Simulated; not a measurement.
# Computed properties of MgSe

MgSe:
```
MgSe
1.0
    0.00000     2.97346     2.97346
    2.97346     0.00000     2.97346
    2.97346     2.97346     0.00000
Se Mg
1 1
Direct
  0.75000   0.75000   0.75000
  0.00000   0.00000   0.00000
```

Space group F-43m (No. 216), zinc blende; conventional cell a = b = c = 5.9469 Å, α = β = γ = 90.00°.

Method: r²SCAN (plane waves, PAW). Geometry: relaxed at this level of theory. Other levels are named where they apply.

### Cell and energy

Volume per atom: 26.29 Å³
Density: 3.26 g/cm³
Formation energy from the elements (no fitted shifts): -1.47 eV/atom

### Electronic structure

Band gap: 3.33 eV (direct)
Valence-band maximum: at Γ
Conduction-band minimum: at Γ
Electron effective mass: 0.21 mₑ (isotropic)
Electron effective mass with spin–orbit coupling: 0.21 mₑ (isotropic)
Hole effective mass, band 1 of 3 at the edge: 1.2 along [100], 14 along [110], 3.1 along [111] (mₑ)
Hole effective mass, band 2 of 3 at the edge: 1.2 along [100], 1.2 along [110], 3.1 along [111] (mₑ)
Hole effective mass, band 3 of 3 at the edge: 0.27 along [100], 0.23 along [110], 0.21 along [111] (mₑ)
Hole effective mass with spin–orbit coupling, band 1 of 2 at the edge: 1.2 along [100], 2.3 along [110], 3.0 along [111] (mₑ)
Hole effective mass with spin–orbit coupling, band 2 of 2 at the edge: 0.35 along [100], 0.31 along [110], 0.30 along [111] (mₑ)
HSE06 gap on the r²SCAN cell: 3.62 eV
Gap with spin–orbit coupling: 3.21 eV

### Mechanics

* **Bulk modulus (Birch–Murnaghan fit)**: 496 kbar
* **Pressure derivative B′**: 4.0
* **Elastic constants (relaxed ions, GPa)**: C11 = 62.9, C12 = 43.0, C44 = 26.1
* **Mechanical stability**: stable (all eigenvalues of C positive)
* **Hill bulk and shear moduli**: 49.6 and 17.7 GPa
* **Young's modulus**: 47.5 GPa
* **Poisson's ratio**: 0.34
* **Debye temperature from the elastic constants**: 262 K
* **Piezoelectric stress constants (proper, relaxed ions, C/m²)**: e14 = e25 = e36 = -0.22

### Dielectric response

- Electronic dielectric constant ε∞ (DFPT) = 4.24
- Static dielectric constant ε0 (ions relaxed, cell fixed) = 6.67
- Born charges (a third of the trace) = Se -1.89, Mg +1.89 e
- Largest static χ(2) component = 7.3 pm/V

### Phonons

- Highest zone-centre frequency (without LO–TO term) = 273 cm⁻¹
- Zone-centre stability = no imaginary mode at Γ
- Dynamical stability on the path = stable (no imaginary branch)
- Zero-point energy = 35.6 meV/atom
- Vibrational entropy at 300 K = 32.3 J/(K·mol of atoms)

### Charges

- Bader charges = Se -1.65, Mg +1.65 e

The cell is a constructed one: a structure type filled with these elements; the Crystallography Open Database copy checked does not list it. COD files the formula under space group No. 225. Its standing as an ambient phase is unchecked. Symmetry was held in the r²SCAN relaxation. Signs of piezoelectric constants follow the polarity of the cell as given. The references are the lowest solids computed at this level, not always the standard phases. Spin–orbit coupling is left out wherever it is not named.

Potentials: the later of the program's two PAW sets.
